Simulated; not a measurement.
A starting guess for TiNi:

```xyz
4
Lattice="1.5457 -4.7474 0.0000 1.5457 4.7474 0.0000 0.0000 0.0000 3.8958" Properties=species:S:1:pos:R:3 pbc="T T T"
Ti     1.5457    -3.4277     2.9219
Ti     1.5457     3.4277     0.9739
Ni     1.5457    -0.7999     2.9219
Ni     1.5457     0.7999     0.9739
```

Spin-polarised; directions of the starting spins, atom by atom: 0 0 ↑ ↑.

**Question.** What pressure and largest force component does the unnamed program at the PBEsol level (PAW) find here?

**Answer.** -9.3 GPa and 0.15 eV/Å.

**Question.** Cell and atoms are relaxed under the start's symmetry. What changes?

**Answer.** The volume shrinks by 7.1 % and the energy changes by -42 meV/atom; space group Cmcm. Structure at the end of this first relaxation, on a coarse k-mesh:
```xyz
4
Lattice="1.4405 -4.6455 0.0000 1.4405 4.6455 0.0000 0.0000 0.0000 3.9696" Properties=species:S:1:pos:R:3 pbc="T T T"
Ti     1.4405    -3.3165     2.9772
Ti     1.4405     3.3165     0.9924
Ni     1.4405    -0.7891     2.9772
Ni     1.4405     0.7891     0.9924
```

The start of the workflow was typed in or built on a structure type; neither database checked (COD, Materials Project) lists it. COD files the formula under space group No. 11, 147. Whether it is the stable phase at ambient conditions was not checked. The cell was relaxed with PBEsol under the symmetry of its start; whether a distortion lowers the energy is not shown. The workflow began spin-polarised and lost its moments.

Potentials: the later of the program's two PAW sets.
